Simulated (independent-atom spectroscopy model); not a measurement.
SiBr₄: photoelectron survey

Material: SiBr₄, density 3.156 g/cm³ (from a DFT-relaxed cell). Simulated survey. Each area is atoms × Dirac-Hartree-Slater cross section × dipole angular factor (unpolarised light) × TPP-2M mean free path, with flat transmission and tabulated elemental binding energies, so there are no chemical shifts. The TPP-2M gap parameter is set to 0, which shortens the paths if the solid is an insulator. Listed are full shells bound by more than 14 eV, with kinetic energy above 150 eV and area above 1 % of the strongest (a doublet is listed only if both partners pass the cuts on binding and kinetic energy, and then whole if its stronger partner passes 1 %); Auger lines and the 2s levels of N, O and F are left out, and shallow levels are bands in real solids.

Input settings:

```yaml
task: "xps"
elements: ["Si", "Br"]
counts: [1, 4]
density: 3.156   # g/cm^3
photon_energy: 1486.7   # eV
source_analyser_angle: 90   # deg
valence_electrons: 32
tpp_gap_parameter: 0.0   # eV
```

Conditions: photon energy 1486.7 eV, 90° between source and analyser.

Peaks as binding energy (eV) (assignment, relative intensity): 27.0 (Br 4s, 6.6), 69.0 (Br 3d5/2, 48.9), 70.0 (Br 3d3/2, 33.7), 99.2 (Si 2p3/2, 3.8), 99.8 (Si 2p1/2, 1.9), 149.7 (Si 2s, 7.9), 182.0 (Br 3p3/2, 100.0), 189.0 (Br 3p1/2, 51.4), 257.0 (Br 3s, 47.8).
